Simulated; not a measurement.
Problem. Write an input for a single-point calculation of TlAt with PBE (scalar-relativistic), a cutoff of 600 eV (density cutoff 5 times that), a Γ-centred 4×4×4 mesh and Gaussian smearing of 0.05 eV, without spin polarisation. Forces, stress and eigenvalues are wanted. The structure:
```
Tl At
1.0
     4.8860339230    0.0000000000    0.0000000000
     0.0000000000    4.8860339230    0.0000000000
     0.0000000000    0.0000000000    4.8860339230
Tl At
1 1
Direct
  0.0000000000 0.0000000000 0.0000000000
  0.5000000000 0.5000000000 0.5000000000
```

Solution. 
```yaml
crystal:
  lattice:
    - [4.886033923, 0.0, 0.0]
    - [0.0, 4.886033923, 0.0]
    - [0.0, 0.0, 4.886033923]
  atoms:
    - { symbol: Tl, position: [0.0, 0.0, 0.0] }
    - { symbol: At, position: [0.5, 0.5, 0.5] }
basis:
  ecutwfc: 600
  ecutrho_ratio: 5
kpoints:
  mp_grid: { grid: [4, 4, 4] }
hamiltonian:
  xc: pbe
scf:
  occupations: { method: gaussian, width: 0.05 }
output:
  forces: true
  stress: true
  eigenvalues: true
```

Launched as:
```sh
dft run input.yaml --threads 2 --pin off --max-ram 3072MiB --backend cpu --events-out ev --progress --plain --runs-dir out
```

Run as written, it has 38 valence electrons, 3887 plane waves at Γ, 48 symmetry operations and 10 irreducible k-points; it took 7 SCF iterations in all. Run time: 1.5 s on 2 threads of Intel(R) Xeon(R) Platinum 8259CL CPU @ 2.50GHz (Skylake/Cascade Lake), on a shared host, peak memory 0.48 GiB.

The structure was built from a prototype; whether the compound forms in it isn't claimed.
